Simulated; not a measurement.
B (α-B12, R-3m) under volume change, the unnamed program at the HSE06 level (PAW), shape and atoms relaxed at each volume.

```csv
V (Å³/atom),E − E(relaxed) (meV/atom),P (GPa)
6.508,46.7,25.03
6.723,19.7,15.47
6.937,4.7,7.18
7.152,0.0,0.01
7.366,4.2,-6.19
7.581,16.2,-11.54
7.795,34.8,-16.13
```

Task: What does a third-order Birch–Murnaghan fit give for V₀, B₀ and B′?

Result: V₀ = 7.15 Å³/atom, B₀ = 221 GPa, B′ = 3.8.

The HSE06 relaxation kept the symmetry of its start.

Potentials: the later of the program's two PAW sets.
